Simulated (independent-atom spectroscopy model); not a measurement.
**Simulated characterisation of CaP₂Ru₂**

Density 6.214 g/cm³ (from a DFT-relaxed cell); formula mass 304 g/mol; mass fractions Ca 13.2 %, P 20.4 %, Ru 66.5 %.

**Photon attenuation.** Calculated by the mixture rule from the Elam, Ravel and Sieber tables (narrow beam).

```csv
hν (keV),μ/ρ (cm²/g),half-value layer (mm),photo (%),coherent (%),incoherent (%)
8.048,154.4,0.00722,98.5,1.4,0.0
15,28.18,0.0396,95.5,4.2,0.3
30,21.75,0.0513,97.4,2.1,0.5
80,1.568,0.712,86.0,5.8,8.1
100,0.8905,1.25,79.1,7.0,14.0
150,0.3600,3.10,59.6,8.3,32.1
300,0.1319,8.46,22.0,6.1,71.9
506,0.08809,12.7,8.1,3.3,88.6
767,0.06914,16.1,3.8,1.9,94.3
```

**Core-loss edges.** Calculated core-loss signals from Born partial cross sections, each subshell integrated from its own tabulated edge; fine structure, white lines and giant resonances are missing. The tabulated P 2p energy lies about 5 eV above that of elemental phosphorus, near the values of phosphates. Listed are K, p, d and f edges from 35 to 3200 eV; where a pair is split by more than 0.35 of the window only the lower edge is given, and overlap of windows is ignored.

Conditions: 100 keV beam, collection semi-angle 50 mrad, window 200 eV.

| edge (eV) | assignment | relative intensity | cross section (b) |
| --- | --- | --- | --- |
| 43 | Ru N2,3 | 100.0 | 187000 |
| 135 | P L2,3 | 73.3 | 137000 |
| 280 | Ru M4,5 | 35.7 | 66600 |
| 346 | Ca L2,3 | 8.9 | 33200 |
| 462 | Ru M2,3 | 4.7 | 8820 |
| 2146 | P K | 0.11 | 212 |
| 2838 | Ru L3 | 0.12 | 215 |

**Photoelectron survey.** Simulated without chemical shifts from Dirac-Slater cross sections, dipole angular factors and TPP-2M paths; analyser transmission is flat. The TPP-2M gap parameter is set to 0, which shortens the paths if the solid is an insulator. The tabulated P 2p energy lies about 5 eV above that of elemental phosphorus, near the values of phosphates. Listed are full shells bound by more than 14 eV, with kinetic energy above 150 eV and area above 1 % of the strongest (a doublet is listed only if both partners pass the cuts on binding and kinetic energy, and then whole if its stronger partner passes 1 %); Auger lines and the 2s levels of N, O and F are left out, and shallow levels are bands in real solids.

Conditions: photon energy 1486.7 eV, 90° between source and analyser.

```tsv
binding energy (eV)	assignment	relative intensity
16.2	P 3s	2.0
25.4	Ca 3p	4.1
43.2	Ru 4p3/2	18.2
44.3	Ca 3s	3.2
46.3	Ru 4p1/2	9.3
75.0	Ru 4s	9.3
135.3	P 2p3/2	11.6
136.2	P 2p1/2	5.9
189.3	P 2s	19.9
280.0	Ru 3d5/2	100.0
284.2	Ru 3d3/2	69.1
346.2	Ca 2p3/2	22.3
349.7	Ca 2p1/2	11.4
438.4	Ca 2s	18.7
461.5	Ru 3p3/2	90.0
483.3	Ru 3p1/2	44.6
586.1	Ru 3s	33.6
```
